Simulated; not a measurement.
## Computed properties of ThSi$_{2}$

```yaml
crystal:
  lattice:
    - [4.10249, 0.00000, 0.00000]
    - [-2.05124, 3.55286, 0.00000]
    - [0.00000, 0.00000, 4.19693]
  atoms:
    - { symbol: Th, position: [0.00000, 0.00000, 0.00000] }
    - { symbol: Si, position: [0.66667, 0.33333, 0.50000] }
    - { symbol: Si, position: [0.33333, 0.66667, 0.50000] }
```

Atoms are numbered in the order listed.

The cell is the one relaxed in the Materials Project (mp-7497), not relaxed further here; entries there can be hypothetical.

Spin–orbit coupling is left out, though it moves levels of the heavy atoms by tenths of an eV or more.

Levels of theory: DFT, LDA, all-electron LAPW, scalar-relativistic; DFT, LDA, PAW with the program's default frozen-core files, scalar-relativistic.

For LAPW: a Γ-centred 9×9×8 k mesh, Fermi–Dirac smearing of 0.05 eV, basis error target 1 meV/atom, no spin polarisation. PAW takes a cutoff of 420 eV at this cell (files made with PBE, cores remade for this functional). The runs share mesh, smearing and spin set-up. Values come from LAPW unless marked.

- Pressure at this cell: -4.51 GPa
- Band gap: none: bands cross the Fermi level, a metal
- Stress xx, yy, zz (compression positive): -4.25, -4.25, -5.01 GPa
- Density of states at the Fermi level (0.2 eV bin): 1.36 states/eV per cell
- Löwdin charges (with 0.15 e of the cell spilling out of the atomic basis, so their sizes and signs hang on that basis): Th1 0.13, Si2 0.01 e
- Bader charges (from the PAW run): Th1 +1.45, Si2 -0.73 e
- Volume per atom: 137.6 bohr³

Of two timed runs behind this (inputs of 3 atoms), the shorter took 22 s of wall time and the longer 32 s, on one thread (processor not recorded). The program was a development build.
